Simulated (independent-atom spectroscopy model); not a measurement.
Simulated for a thin foil from relativistic binary-encounter-Bethe cross sections with tabulated yields, Coster-Kronig feeding and branching; no absorption or detector response. Only a fixed set of main lines is modelled (Kα, Kβ; from Sc Lℓ, Lη, Lα, Lβ1-4,6,15, Lγ1-3; from Gd Mα and Mβ, which are rough), and Siegbahn partners within 80 eV are merged at their weighted mean. Lines under 0.5 % are left out. Conditions: 100 keV beam, spectrum up to 40 keV.

**Question.** Which composition gives this spectrum?

| energy (keV) | relative intensity |
| --- | --- |
| 0.500 | 2.3 |
| 0.510 | 0.69 |
| 0.572 | 14.6 |
| 0.581 | 4.6 |
| 0.652 | 1.0 |
| 2.622 | 100.0 |
| 2.816 | 8.1 |
| 3.795 | 1.8 |
| 4.142 | 0.57 |
| 4.285 | 46.1 |
| 4.620 | 20.5 |
| 4.690 | 8.1 |
| 4.935 | 7.0 |
| 5.281 | 3.2 |
| 5.412 | 25.7 |
| 5.549 | 1.8 |
| 5.947 | 3.3 |
| 30.625 | 2.3 |
| 30.973 | 4.3 |
| 34.964 | 1.3 |

In this model the signal per atom, relative to the largest, is 1.00 for the peak at 5.412, 0.973 for the peak at 2.622, 0.898 for the peak at 4.285.

A. Cs₃Cr₂Cl₉
B. CsCrCl₃
C. Cs₂Cr₃Cl₃
D. Cs₂CrCl₄

**Answer.** D. Assignments: 0.500 Cr Lℓ, 0.510 Cr Lη, 0.572 Cr Lα1,2, 0.581 Cr Lβ1, 0.652 Cr Lβ3,4, 2.622 Cl Kα1,2, 2.816 Cl Kβ1,3, 3.795 Cs Lℓ, 4.142 Cs Lη, 4.285 Cs Lα1,2, 4.620 Cs Lβ1, 4.690 Cs Lβ3,4, 4.935 Cs Lβ2,15, 5.281 Cs Lγ1, 5.412 Cr Kα1,2, 5.549 Cs Lγ2,3, 5.947 Cr Kβ1,3, 30.625 Cs Kα2, 30.973 Cs Kα1, 34.964 Cs Kβ1,3. Intensity over signal per atom gives Cr 25.7/1.00 ≈ 26, Cl 100.0/0.973 ≈ 100, Cs 46.1/0.898 ≈ 51, in the ratio 1 : 4 : 2.
